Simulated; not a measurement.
Here is the system:

Gd:
```
Gd
1.0
    3.53967     0.00000     0.00000
   -1.76984     3.06545     0.00000
    0.00000     0.00000     5.64493
Gd
2
Cartesian
  0.00000   2.04363   2.82247
  1.76984   1.02182   0.00000
```
The run is spin-polarised.

This is the PBEsol-relaxed structure.

Question: All from PBEsol (plane waves, PAW), unless another level is named. Estimate the magnetic order.

Answer: antiferromagnetic.

Space group P6_3/mmc (hcp (Mg type)). The cell was relaxed with PBEsol under the symmetry of its start, as lowered by the spin order. Spin order of the final state: antiferromagnetic, chosen from 5 collinear starts compared on coarse meshes (ties went to the first, and starts can fall back to one state), not a proven ground state. Textbook magnetic order: ferromagnetic. The 4f shell is in the valence, and the state reached may lie above the lowest one. No Hubbard U is applied. Spin–orbit coupling is left out wherever it is not named.

Potentials: the later of the program's two PAW sets.
